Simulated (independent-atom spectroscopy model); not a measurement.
## X-ray reflectivity of Be / CeO₂ / LiNbO₃ / Ag / SiC

Calculated: specular X-ray reflectivity by Parratt recursion with Névot-Croce roughness and Henke factors; no beam divergence or background; θ is the grazing angle of incidence, not 2θ. Photon energy 8047.8 eV; layers from the top.

```tsv
layer	density (g/cm³)	thickness (nm)	roughness of its top (nm)
Be	1.81	17	0.78
CeO₂	7.19	2.51	0.42
LiNbO₃	4.5	2.56	0.84
Ag	9.05	3.79	0.85
SiC	3.21	substrate	0.8
```

```
θ (°)  log₁₀ R
 0.09     0.00
 0.13     0.00
 0.17    -0.01
 0.21    -0.03
 0.25    -0.12
 0.29    -0.26
 0.33    -0.32
 0.37    -0.51
 0.41    -0.90
 0.45    -1.24
 0.49    -1.47
 0.53    -2.03
 0.57    -2.85
 0.61    -2.08
 0.65    -1.91
 0.69    -1.97
 0.73    -2.01
 0.77    -1.95
 0.81    -1.96
 0.85    -2.11
 0.89    -2.36
 0.93    -2.62
 0.97    -2.79
 1.01    -2.97
 1.05    -3.23
 1.09    -3.51
 1.13    -3.71
 1.17    -3.80
 1.21    -3.74
 1.25    -3.62
 1.29    -3.59
 1.33    -3.72
 1.37    -3.99
 1.41    -4.36
 1.45    -4.68
 1.49    -4.83
 1.53    -4.76
 1.57    -4.55
 1.61    -4.43
 1.65    -4.41
```

The reflectivity stays below one half from 0.33° on. Away from its ends the grid shows 4 minima deeper than 0.02 in log₁₀ R, and log₁₀ R is -4.4 at 1.65°.
